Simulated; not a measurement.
FeBiO₃:
```
CELL_PARAMETERS angstrom
      3.86521     0.00000     0.00000
      0.00000     3.86521     0.00000
      0.00000     0.00000     3.86521
ATOMIC_POSITIONS crystal
  Fe 0.50000 0.50000 0.50000
  O  0.50000 0.50000 0.00000
  O  0.00000 0.50000 0.50000
  O  0.50000 0.00000 0.50000
  Bi 0.00000 0.00000 0.00000
```
Starting moments (μB, in the order of the atoms Fe O O O Bi): 2.8 0.1 0.1 0.1 0.0.

Relaxed with DFT-PBE with PAW potentials. Indices refer to the conventional cell of Pm-3m, a = b = c = 3.865 Å, α = β = γ = 90.00°.

Simulate the powder diffraction pattern (Cu Kα, λ = 1.54184 Å; lines above 1 %) up to 2θ = 90°.

Simulated powder pattern, Cu Kα, λ = 1.54184 Å (kinematic, ideal powder, no thermal factors, no anomalous dispersion; the 30 strongest lines at most, above 1 %, up to 2θ = 90°):

```csv
2θ (°),d (Å),I/Imax (%),hkl
23.01,3.865,31,(100)
32.77,2.733,100,(110)
40.42,2.232,24,(111)
47.02,1.933,29,(200)
52.97,1.729,16,(210)
58.49,1.578,40,(211)
68.68,1.367,18,(220)
73.50,1.288,8.6,(221)+(300)
78.21,1.222,17,(310)
82.83,1.165,8.9,(311)
87.41,1.116,6.2,(222)
```

The workflow started from an entry of the Crystallography Open Database (COD); the relaxed space group is not among those it files for this formula. It is not the phase usual at ambient conditions (space group No. 161). Symmetry was held in the PBE relaxation; whether a distortion lowers the energy is not shown. Spin order of the final state: ferromagnetic, chosen from 4 collinear starts compared on coarse meshes (ties went to the first, and starts can fall back to one state), not a proven ground state. No Hubbard U is applied. Spin–orbit coupling is left out wherever it is not named.

Potentials: the later of the program's two PAW sets.
